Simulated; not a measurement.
Input file of a DFT run on FrBr with the program:

```yaml
crystal:
  lattice:
    - [0.0, 3.6679460078, 3.6679460078]
    - [3.6679460078, 0.0, 3.6679460078]
    - [3.6679460078, 3.6679460078, 0.0]
  atoms:
    - { symbol: Fr, position: [0.5, 0.5, 0.5] }
    - { symbol: Br, position: [0.0, 0.0, 0.0] }
basis:
  ecutwfc: 600
  ecutrho_ratio: 5
kpoints:
  mp_grid: { grid: [4, 4, 4] }
hamiltonian:
  xc: pbesol
scf:
  occupations: { method: gaussian, width: 0.05 }
output:
  forces: true
  stress: true
  eigenvalues: true
```

Launched as:
```sh
dft run input.yaml --threads 4 --pin off --max-ram 8192MiB --backend cpu --events-out ev --progress --plain --runs-dir out
```

The structure was built from a prototype; whether the compound forms in it isn't claimed.

Task: Before reading the output: what should come out?

Result: Pressure 0.0 GPa, gap on the mesh 3.79 eV (PBEsol, scalar-relativistic).

Output, machine lines left out:

```
Pseudopotentials: kind: paw
Pseudopotential: Fr, paw, valence charge 19, recommended cutoff 480 eV (normal), Fr.paw
Pseudopotential: Br, paw, valence charge 7, recommended cutoff 420 eV (normal), Br.paw
Crystal: 2 atoms, lattice volume = 98.696 Å³
Basis set: ecut = 600 eV, 3287 PW (Γ), exchange–correlation on 96×96×96 points (8 copies of the dense FFT grid, shifted against one another)
Bands: 17, of which v1, the nominal top of the filled ones, is band 13 counted from 1 (12 counted from 0)
Symmetry: 48 space group operations
Space group: Fm-3m (ITA 225), of the structure as read, at distance tolerance 4.6e-5 Å
k-points: 8 of 64
Initial density: superposition of atomic densities (chi_scale 0.1, normalization cell, long waves kept (reshape's long-wave potential 0.00 eV rms))
Initial wavefunctions: pseudopotential atomic-orbital guess
Functional: x = pbesol(κ = 0.804, μ = 0.12346), c = pbesol(β = 0.046)
```

SCF trace (energy estimate counted from the last row):
```tsv
iteration	ΔE (eV)	density residual (eV)
1	-1.292	3.20e0
2	-0.043	1.95e-1
3	0.008	1.49e-2
4	1.6e-03	8.06e-4
5	9.9e-05	2.86e-5
6	1.0e-06	1.05e-7
7	0.000	8.53e-9
```

```
SCF 1 converged in 7 iterations: F = -17284.636057 eV  dr2 = 8.53e-9
SCF converged after 7 iterations
Free energy (F): -17284.636057 eV
E sigma→0 (E₀):  -17284.636057 eV
Fermi energy:    4.482606 eV
--- Forces (eV/Å), atoms counted from 1 ---
  atom   1  Fr     0.00000000     0.00000000     0.00000000
  atom   2  Br     0.00000000     0.00000000     0.00000000
--- Stress (GPa, compression-positive) ---
        0.008390       0.000000       0.000000
        0.000000       0.008390       0.000000
        0.000000       0.000000       0.008390
  P = ⅓ Tr σ = 0.0084 GPa (0.084 kbar)
```

It ran for 1.2 s on 4 threads of Arm Neoverse N1, with other jobs on the host, peak memory 0.54 GiB.

Absolute energies hang on the potentials; compare differences alone.

Semilocal functionals underestimate band gaps, commonly by a third or more. Spin–orbit coupling, which matters for such heavy elements, is left out.
